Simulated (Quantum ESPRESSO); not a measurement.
## Calculated data, Zn2GaSe3Cl (made-up cell, one site empty), Mg3S2ClF (made-up cell, one site empty)

Calculation on a made-up crystal cell, not a measurement, with one named mistake planted (healthy values lack it): periodic Kohn-Sham density functional theory in plane waves with PseudoDojo standard norm-conserving scalar-relativistic pseudopotentials, each functional with its own files (v0.5 for PBE, v0.4.1 for LDA and PBEsol), no spin polarisation, no spin-orbit coupling, atoms not relaxed, stress positive in tension, energies less a fixed whole-eV offset for each atom's element; levels are Kohn-Sham levels at fractions of this cell's reciprocal vectors, counted from the reference band (half the neutral cell's valence electrons, rounded up) at Gamma; error bars cover cutoff and k-mesh only, not smearing or the files; each bar is the largest change over components, and at least 0.002 eV, 0.002 eV per angstrom or 0.02 GPa; a charged cell sits in a uniform background, with energy and stress on this program's zero of potential; energies are for the whole cell, and the offsets were chosen from early runs and are not element reference energies; a distance is the largest change of any value in units of its error bar (the energy's for the smearing term), a scale change is of lengths, and a coarse mesh keeps the half-step shift; machines and their load varied, so run times do not measure scaling. Program: Quantum ESPRESSO 7.5.

Common to all runs: intended functional pbe; intended fermi dirac smearing 0.025 eV; intended scf tolerance 1e-07 eV; intended electrons removed 0; healthy smearing term minus ts 0 eV; intended k mesh 4 x 4 x 4, shifted by half a step; structure shown as intended, without the mistake.

(1) Zn2GaSe3Cl (made-up cell, one site empty)

Intended structure:
```cif
# cell vector a (Å): 4.1168 -0.0415 -0.0643
# cell vector b (Å): -0.0720 7.0467 0.0598
# cell vector c (Å): -0.1050 0.0564 6.5265
data_Zn2GaSe3Cl
_symmetry_space_group_name_H-M 'P 1'
_symmetry_Int_Tables_number 1
_cell_length_a 4.1175
_cell_length_b 7.0473
_cell_length_c 6.5276
_cell_angle_alpha 89.009
_cell_angle_beta 91.821
_cell_angle_gamma 91.170
_cell_volume 189.25
loop_
_atom_site_label
_atom_site_type_symbol
_atom_site_fract_x
_atom_site_fract_y
_atom_site_fract_z
_atom_site_occupancy
Zn1 Zn 0.03386 0.00375 0.01268 1
Ga1 Ga 0.45609 0.21074 0.50243 1
Zn2 Zn 0.01415 0.66279 0.50682 1
Se1 Se 0.00563 0.00844 0.39789 1
Se2 Se 0.50983 0.51007 0.36797 1
Se3 Se 0.51569 0.16763 0.86497 1
Cl1 Cl 0.01390 0.65583 0.86769 1
```

| Item | Value |
| --- | --- |
| lattice type | wurtzite |
| empty site | 2 |
| intended cutoff | 1170 eV |
| healthy free energy less offsets | -2.416 eV |
| healthy scf iterations | 10 |
| healthy pressure | -1.24 GPa |
| healthy stress xx | 2.03 GPa |
| healthy stress yy | 0.93 GPa |
| healthy stress zz | 0.78 GPa |
| healthy stress yz | 0.93 GPa |
| healthy stress xz | -0.76 GPa |
| healthy stress xy | -0.98 GPa |
| healthy reference band | 54 |
| fault kind | low cutoff |
| fault cutoff | 816 eV |
| faulty run command | mpirun -np 4 pw.x -nk 4 -in in |
| faulty run processor | Intel Xeon, 2023 or later, virtual cores |
| faulty free energy less offsets | 4.317 eV |
| faulty scf iterations | 11 |
| faulty smearing term minus ts | 0 eV |
| faulty pressure | -57.44 GPa |
| faulty stress xx | 58.21 GPa |
| faulty stress yy | 57.06 GPa |
| faulty stress zz | 57.05 GPa |
| faulty stress yz | 0.9974 GPa |
| faulty stress xz | -0.7842 GPa |
| faulty stress xy | -1.01 GPa |
| faulty reference band | 54 |
| other mistakes compared | 7 |
| distance from healthy | 316.4 error bars |
| distance from nearest other mistake | 315.4 error bars |
| healthy error bar energy | 0.02128 eV |
| healthy error bar stress | 0.1779 GPa |
| healthy error bar force | 0.0105 eV/Å |
| healthy error bar next band up | 0.002 eV |
| faulty wall time of scf and band steps on a shared machine | 131.5 s |

Atoms:
```tsv
atoms element	atom site	atom energy offset (eV)
Zn	1	-5687
Ga	3	-2080
Zn	4	-5687
Se	5	-3300
Se	6	-3300
Se	7	-3300
Cl	8	-449
```

Healthy forces:
```tsv
site	x (eV/Å)	y (eV/Å)	z (eV/Å)
1	-0.174	-0.155	-0.814
3	0.622	-1.05	0.869
4	0.185	-0.22	0.748
5	-0.658	-0.044	-0.86
6	-0.182	0.995	-0.758
7	0.178	-0.202	0.846
8	0.028	0.677	-0.03
```

Healthy levels:
```tsv
level k point	next band up (eV)
Gamma	1.045
(1/2,1/2,1/2)	2.173
(0.15,0,0)	1.935
(0,0.15,0)	1.412
(0,0,0.15)	1.248
```

Faulty forces:
```tsv
site	x (eV/Å)	y (eV/Å)	z (eV/Å)
1	-0.1808	-0.1601	-0.8244
3	0.6227	-1.033	0.8646
4	0.1883	-0.2204	0.7638
5	-0.6596	-0.03292	-0.8538
6	-0.1881	0.9654	-0.7637
7	0.1899	-0.1939	0.8429
8	0.02767	0.6751	-0.02941
```

Faulty levels:
```tsv
level k point	next band up (eV)
Gamma	1.041
(1/2,1/2,1/2)	2.177
(0.15,0,0)	1.932
(0,0.15,0)	1.409
(0,0,0.15)	1.247
```

(2) Zn2GaSe3Cl (made-up cell, one site empty)

Structure as in entry 1.

| Item | Value |
| --- | --- |
| lattice type | wurtzite |
| empty site | 2 |
| intended cutoff | 1170 eV |
| healthy free energy less offsets | -2.416 eV |
| healthy scf iterations | 10 |
| healthy pressure | -1.24 GPa |
| healthy stress xx | 2.03 GPa |
| healthy stress yy | 0.93 GPa |
| healthy stress zz | 0.78 GPa |
| healthy stress yz | 0.93 GPa |
| healthy stress xz | -0.76 GPa |
| healthy stress xy | -0.98 GPa |
| healthy reference band | 54 |
| fault kind | wide smearing |
| fault smearing | 0.67 eV |
| faulty run command | mpirun -np 4 pw.x -nk 4 -in in |
| faulty run processor | Intel Xeon, 2023 or later, virtual cores |
| faulty free energy less offsets | -3.092 eV |
| faulty scf iterations | 11 |
| faulty smearing term minus ts | -2.322 eV |
| faulty pressure | 0.2708 GPa |
| faulty stress xx | 0.63 GPa |
| faulty stress yy | -0.8011 GPa |
| faulty stress zz | -0.6412 GPa |
| faulty stress yz | 1.145 GPa |
| faulty stress xz | -0.71 GPa |
| faulty stress xy | -1.14 GPa |
| faulty reference band | 54 |
| other mistakes compared | 7 |
| distance from healthy | 109.1 error bars |
| distance from nearest other mistake | 109.1 error bars |
| healthy error bar energy | 0.02128 eV |
| healthy error bar stress | 0.1779 GPa |
| healthy error bar force | 0.0105 eV/Å |
| healthy error bar next band up | 0.002 eV |
| faulty wall time of scf and band steps on a shared machine | 184.3 s |

Atoms:
```tsv
atoms element	atom site	atom energy offset (eV)
Zn	1	-5687
Ga	3	-2080
Zn	4	-5687
Se	5	-3300
Se	6	-3300
Se	7	-3300
Cl	8	-449
```

Healthy forces:
```tsv
site	x (eV/Å)	y (eV/Å)	z (eV/Å)
1	-0.174	-0.155	-0.814
3	0.622	-1.05	0.869
4	0.185	-0.22	0.748
5	-0.658	-0.044	-0.86
6	-0.182	0.995	-0.758
7	0.178	-0.202	0.846
8	0.028	0.677	-0.03
```

Healthy levels:
```tsv
level k point	next band up (eV)
Gamma	1.045
(1/2,1/2,1/2)	2.173
(0.15,0,0)	1.935
(0,0.15,0)	1.412
(0,0,0.15)	1.248
```

Faulty forces:
```tsv
site	x (eV/Å)	y (eV/Å)	z (eV/Å)
1	-0.1693	-0.1641	-0.5329
3	0.6366	-1.133	0.4754
4	0.1798	-0.1036	0.4813
5	-0.7246	-0.2024	-0.6841
6	-0.1415	1.258	-0.7092
7	0.1931	-0.2065	0.9557
8	0.02586	0.5524	0.01373
```

Faulty levels:
```tsv
level k point	next band up (eV)
Gamma	1.243
(1/2,1/2,1/2)	2.326
(0.15,0,0)	2.142
(0,0.15,0)	1.617
(0,0,0.15)	1.457
```

(3) Zn2GaSe3Cl (made-up cell, one site empty)

Structure as in entry 1.

| Item | Value |
| --- | --- |
| lattice type | wurtzite |
| empty site | 2 |
| intended cutoff | 1170 eV |
| healthy free energy less offsets | -2.416 eV |
| healthy scf iterations | 10 |
| healthy pressure | -1.24 GPa |
| healthy stress xx | 2.03 GPa |
| healthy stress yy | 0.93 GPa |
| healthy stress zz | 0.78 GPa |
| healthy stress yz | 0.93 GPa |
| healthy stress xz | -0.76 GPa |
| healthy stress xy | -0.98 GPa |
| healthy reference band | 54 |
| fault kind | wrong functional |
| fault functional | pbesol |
| faulty run command | mpirun -np 4 pw.x -nk 4 -in in |
| faulty run processor | Intel Xeon, 2023 or later, virtual cores |
| faulty free energy less offsets | 19.67 eV |
| faulty scf iterations | 10 |
| faulty smearing term minus ts | 0 eV |
| faulty pressure | -3.576 GPa |
| faulty stress xx | 4.277 GPa |
| faulty stress yy | 3.234 GPa |
| faulty stress zz | 3.216 GPa |
| faulty stress yz | 0.8445 GPa |
| faulty stress xz | -0.7425 GPa |
| faulty stress xy | -0.8537 GPa |
| faulty reference band | 54 |
| other mistakes compared | 7 |
| distance from healthy | 1038 error bars |
| distance from nearest other mistake | 684.7 error bars |
| healthy error bar energy | 0.02128 eV |
| healthy error bar stress | 0.1779 GPa |
| healthy error bar force | 0.0105 eV/Å |
| healthy error bar next band up | 0.002 eV |
| faulty wall time of scf and band steps on a shared machine | 120.2 s |

Atoms:
```tsv
atoms element	atom site	atom energy offset (eV)
Zn	1	-5687
Ga	3	-2080
Zn	4	-5687
Se	5	-3300
Se	6	-3300
Se	7	-3300
Cl	8	-449
```

Healthy forces:
```tsv
site	x (eV/Å)	y (eV/Å)	z (eV/Å)
1	-0.174	-0.155	-0.814
3	0.622	-1.05	0.869
4	0.185	-0.22	0.748
5	-0.658	-0.044	-0.86
6	-0.182	0.995	-0.758
7	0.178	-0.202	0.846
8	0.028	0.677	-0.03
```

Healthy levels:
```tsv
level k point	next band up (eV)
Gamma	1.045
(1/2,1/2,1/2)	2.173
(0.15,0,0)	1.935
(0,0.15,0)	1.412
(0,0,0.15)	1.248
```

Faulty forces:
```tsv
site	x (eV/Å)	y (eV/Å)	z (eV/Å)
1	-0.161	-0.1351	-0.8183
3	0.5913	-1.01	0.8827
4	0.1682	-0.2147	0.7858
5	-0.5909	-0.0436	-0.8707
6	-0.1845	0.9286	-0.5729
7	0.1451	-0.2989	0.7706
8	0.03181	0.7739	-0.1772
```

Faulty levels:
```tsv
level k point	next band up (eV)
Gamma	0.9654
(1/2,1/2,1/2)	2.081
(0.15,0,0)	1.875
(0,0.15,0)	1.343
(0,0,0.15)	1.179
```

(4) Zn2GaSe3Cl (made-up cell, one site empty)

Structure as in entry 1.

| Quantity | Value |
| --- | --- |
| lattice type | wurtzite |
| empty site | 2 |
| intended cutoff | 1170 eV |
| healthy free energy less offsets | -2.416 eV |
| healthy scf iterations | 10 |
| healthy pressure | -1.24 GPa |
| healthy stress xx | 2.03 GPa |
| healthy stress yy | 0.93 GPa |
| healthy stress zz | 0.78 GPa |
| healthy stress yz | 0.93 GPa |
| healthy stress xz | -0.76 GPa |
| healthy stress xy | -0.98 GPa |
| healthy reference band | 54 |
| fault kind | cell scaled |
| fault scale change | -1.05 percent |
| faulty run command | mpirun -np 4 pw.x -nk 4 -in in |
| faulty run processor | Intel Xeon, 2023 or later, virtual cores |
| faulty free energy less offsets | -2.436 eV |
| faulty scf iterations | 10 |
| faulty smearing term minus ts | 0 eV |
| faulty pressure | 0.188 GPa |
| faulty stress xx | 0.8049 GPa |
| faulty stress yy | -0.534 GPa |
| faulty stress zz | -0.8348 GPa |
| faulty stress yz | 1.169 GPa |
| faulty stress xz | -0.8451 GPa |
| faulty stress xy | -1.254 GPa |
| faulty reference band | 54 |
| other mistakes compared | 7 |
| distance from healthy | 57.35 error bars |
| distance from nearest other mistake | 61.83 error bars |
| healthy error bar energy | 0.02128 eV |
| healthy error bar stress | 0.1779 GPa |
| healthy error bar force | 0.0105 eV/Å |
| healthy error bar next band up | 0.002 eV |
| faulty wall time of scf and band steps on a shared machine | 131 s |

Atoms:
```tsv
atoms element	atom site	atom energy offset (eV)
Zn	1	-5687
Ga	3	-2080
Zn	4	-5687
Se	5	-3300
Se	6	-3300
Se	7	-3300
Cl	8	-449
```

Healthy forces:
```tsv
site	x (eV/Å)	y (eV/Å)	z (eV/Å)
1	-0.174	-0.155	-0.814
3	0.622	-1.05	0.869
4	0.185	-0.22	0.748
5	-0.658	-0.044	-0.86
6	-0.182	0.995	-0.758
7	0.178	-0.202	0.846
8	0.028	0.677	-0.03
```

Healthy levels:
```tsv
level k point	next band up (eV)
Gamma	1.045
(1/2,1/2,1/2)	2.173
(0.15,0,0)	1.935
(0,0.15,0)	1.412
(0,0,0.15)	1.248
```

Faulty forces:
```tsv
site	x (eV/Å)	y (eV/Å)	z (eV/Å)
1	-0.206	-0.2078	-0.8394
3	0.7025	-1.169	0.8484
4	0.2086	-0.2126	0.7324
5	-0.7882	-0.08961	-0.8795
6	-0.1765	1.182	-0.9785
7	0.2342	-0.1407	1.003
8	0.02546	0.6381	0.114
```

Faulty levels:
```tsv
level k point	next band up (eV)
Gamma	1.131
(1/2,1/2,1/2)	2.191
(0.15,0,0)	2.05
(0,0.15,0)	1.503
(0,0,0.15)	1.331
```

(5) Zn2GaSe3Cl (made-up cell, one site empty)

Structure as in entry 1.

| Property | Result |
| --- | --- |
| lattice type | wurtzite |
| empty site | 2 |
| intended cutoff | 1170 eV |
| healthy free energy less offsets | -2.416 eV |
| healthy scf iterations | 10 |
| healthy pressure | -1.24 GPa |
| healthy stress xx | 2.03 GPa |
| healthy stress yy | 0.93 GPa |
| healthy stress zz | 0.78 GPa |
| healthy stress yz | 0.93 GPa |
| healthy stress xz | -0.76 GPa |
| healthy stress xy | -0.98 GPa |
| healthy reference band | 54 |
| fault kind | atoms exchanged |
| fault first exchanged site | 4 |
| fault second exchanged site | 5 |
| faulty run command | mpirun -np 4 pw.x -nk 4 -in in |
| faulty run processor | Intel Xeon, 2023 or later, virtual cores |
| faulty free energy less offsets | 2.351 eV |
| faulty scf iterations | 12 |
| faulty smearing term minus ts | -0.009173 eV |
| faulty pressure | 2.883 GPa |
| faulty stress xx | -1.514 GPa |
| faulty stress yy | -2.089 GPa |
| faulty stress zz | -5.045 GPa |
| faulty stress yz | 0.9112 GPa |
| faulty stress xz | -0.1213 GPa |
| faulty stress xy | -1.048 GPa |
| faulty reference band | 54 |
| other mistakes compared | 7 |
| distance from healthy | 976.5 error bars |
| distance from nearest other mistake | 930.7 error bars |
| healthy error bar energy | 0.02128 eV |
| healthy error bar stress | 0.1779 GPa |
| healthy error bar force | 0.0105 eV/Å |
| healthy error bar next band up | 0.002 eV |
| faulty wall time of scf and band steps on a shared machine | 153.6 s |

Atoms:
```tsv
atoms element	atom site	atom energy offset (eV)
Zn	1	-5687
Ga	3	-2080
Zn	4	-5687
Se	5	-3300
Se	6	-3300
Se	7	-3300
Cl	8	-449
```

Healthy forces:
```tsv
site	x (eV/Å)	y (eV/Å)	z (eV/Å)
1	-0.174	-0.155	-0.814
3	0.622	-1.05	0.869
4	0.185	-0.22	0.748
5	-0.658	-0.044	-0.86
6	-0.182	0.995	-0.758
7	0.178	-0.202	0.846
8	0.028	0.677	-0.03
```

Healthy levels:
```tsv
level k point	next band up (eV)
Gamma	1.045
(1/2,1/2,1/2)	2.173
(0.15,0,0)	1.935
(0,0.15,0)	1.412
(0,0,0.15)	1.248
```

Faulty forces:
```tsv
site	x (eV/Å)	y (eV/Å)	z (eV/Å)
1	-0.1946	-0.09139	-0.6503
3	0.4939	-1.807	0.3761
4	-0.07103	-0.4006	-0.8771
5	-0.6387	0.05233	-0.3248
6	0.2384	1.833	-1.333
7	0.2224	-0.3227	0.9805
8	-0.05042	0.7367	1.829
```

Faulty levels:
```tsv
level k point	next band up (eV)
Gamma	0.1551
(1/2,1/2,1/2)	0.2196
(0.15,0,0)	0.05357
(0,0.15,0)	0.1817
(0,0,0.15)	0.278
```

(6) Mg3S2ClF (made-up cell, one site empty)

Intended structure:
```cif
# cell vector a (Å): 5.0331 -0.0015 -0.0419
# cell vector b (Å): -0.0015 5.0272 -0.0561
# cell vector c (Å): -0.0419 -0.0561 4.9172
data_Mg3S2ClF
_symmetry_space_group_name_H-M 'P 1'
_symmetry_Int_Tables_number 1
_cell_length_a 5.0333
_cell_length_b 5.0275
_cell_length_c 4.9177
_cell_angle_alpha 91.293
_cell_angle_beta 90.965
_cell_angle_gamma 90.029
_cell_volume 124.39
loop_
_atom_site_label
_atom_site_type_symbol
_atom_site_fract_x
_atom_site_fract_y
_atom_site_fract_z
_atom_site_occupancy
Mg1 Mg 0.98949 0.51996 0.47127 1
Mg2 Mg 0.52070 0.98723 0.49583 1
Mg3 Mg 0.50398 0.52058 0.01943 1
Cl1 Cl 0.48792 0.98810 0.00599 1
S1 S 0.47481 0.50348 0.51349 1
S2 S 0.99828 0.00722 0.49757 1
F1 F 0.98368 0.50648 0.96429 1
```

| Property | Result |
| --- | --- |
| lattice type | rocksalt |
| empty site | 1 |
| intended cutoff | 1143 eV |
| healthy free energy less offsets | 7.181 eV |
| healthy scf iterations | 9 |
| healthy pressure | 2.45 GPa |
| healthy stress xx | 0.99 GPa |
| healthy stress yy | -4.71 GPa |
| healthy stress zz | -3.63 GPa |
| healthy stress yz | -0.86 GPa |
| healthy stress xz | -1.03 GPa |
| healthy stress xy | 0.09 GPa |
| healthy reference band | 28 |
| fault kind | low cutoff |
| fault cutoff | 710 eV |
| faulty run command | pw.x -nk 1 -in in |
| faulty run processor | AMD EPYC, Zen 5 class, virtual cores |
| faulty stress yy | — |
| faulty stress xy | — |
| faulty stress xx | — |
| faulty stress zz | — |

Atoms:
```tsv
atoms element	atom site	atom energy offset (eV)
Mg	2	-1617
Mg	3	-1617
Mg	4	-1617
Cl	5	-449
S	6	-302
S	7	-302
F	8	-677
```

Healthy forces:
```tsv
site	x (eV/Å)	y (eV/Å)	z (eV/Å)
2	-0.205	-0.376	0.342
3	-0.4	0.591	0.379
4	0.24	-0.657	-0.596
5	-0.073	0.688	-0.248
6	0.58	-0.521	-0.26
7	0.216	0.237	-0.134
8	-0.358	0.039	0.517
```

Healthy levels:
```tsv
level k point	next band up (eV)
Gamma	1.411
(1/2,1/2,1/2)	2.595
(0.15,0,0)	1.648
(0,0.15,0)	1.717
(0,0,0.15)	1.791
```

To be estimated
1. Give the missing faulty stress yy for Mg3S2ClF (made-up cell, one site empty) (entry 6).
2. Estimate the faulty stress xy of Mg3S2ClF (made-up cell, one site empty) (entry 6).
3. What faulty stress xx does the calculation give for Mg3S2ClF (made-up cell, one site empty) (entry 6)?
4. Mg3S2ClF (made-up cell, one site empty) (entry 6): faulty stress zz?

## Answers
1. 59.5 GPa
2. 0.06633 GPa
3. 64.84 GPa
4. 60.14 GPa

Further results for Mg3S2ClF (made-up cell, one site empty) (entry 6):

| Property | Result |
| --- | --- |
| faulty free energy less offsets | 15.36 eV |
| faulty scf iterations | 9 |
| faulty smearing term minus ts | 0 eV |
| faulty pressure | -61.49 GPa |
| faulty stress yz | -0.9035 GPa |
| faulty stress xz | -0.9933 GPa |
| faulty reference band | 28 |
| other mistakes compared | 7 |
| distance from healthy | 3724 error bars |
| distance from nearest other mistake | 3107 error bars |
| healthy error bar energy | 0.002197 eV |
| healthy error bar stress | 0.02 GPa |
| healthy error bar force | 0.002123 eV/Å |
| healthy error bar next band up | 0.002 eV |
| faulty wall time of scf and band steps on a shared machine | 94.4 s |

Faulty forces:
```tsv
site	x (eV/Å)	y (eV/Å)	z (eV/Å)
2	-0.2042	-0.3694	0.3298
3	-0.3941	0.5912	0.3729
4	0.1818	-0.66	-0.5884
5	-0.07862	0.6933	-0.251
6	0.577	-0.5271	-0.2578
7	0.2158	0.2353	-0.1336
8	-0.2976	0.03666	0.5282
```

Faulty levels:
```tsv
level k point	next band up (eV)
Gamma	1.357
(1/2,1/2,1/2)	2.625
(0.15,0,0)	1.597
(0,0.15,0)	1.668
(0,0,0.15)	1.743
```
